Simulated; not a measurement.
Here is the system:

Mn$_{3}$GeB:
```
CELL_PARAMETERS angstrom
      4.10552     0.00000     0.00000
      0.00000     4.10552     0.00000
      0.00000     0.00000     4.10552
ATOMIC_POSITIONS crystal
  Mn 0.50000 0.50000 0.00000
  Mn 0.00000 0.50000 0.50000
  Mn 0.50000 0.00000 0.50000
  Ge 0.00000 0.00000 0.00000
  B  0.50000 0.50000 0.50000
```
The run is spin-polarised; directions of the spins, atom by atom: ↑ ↑ ↑ ↓ ↓.

This is the r²SCAN-relaxed structure.

Problem. All from the unnamed program at the r²SCAN level (PAW), unless another level is named. Estimate the electronic character.

Solution. metallic (no gap).

Problem. Predict the formation energy from the elements (no fitted shifts).

Solution. -81 meV/atom.

Problem. What about the density of states at the Fermi level?

Solution. 0.46 states/eV per atom (mean over ±0.08 eV).

Space group Pm-3m (anti-perovskite). The start of the workflow was typed in or built on a structure type; neither database checked (COD, Materials Project) lists it. Its standing as an ambient phase is unchecked. Symmetry was held in the r²SCAN relaxation; its stability against distortions is not shown here. The final state is ferromagnetic, chosen from 4 collinear starts compared on coarse meshes (ties went to the first, and starts can fall back to one state), not a proven ground state. Other orbital occupations within this spin state were not tried. The references are the lowest solids computed at this level, not always the standard phases. The manganese reference at this level is a Cmcm phase, not α-Mn. Spin–orbit coupling is left out wherever it is not named.

Potentials: the earlier of the program's two PAW sets. The files were generated under PBE; for other functionals the program regenerates the frozen cores, and for LDA and PBEsol the local potential too.
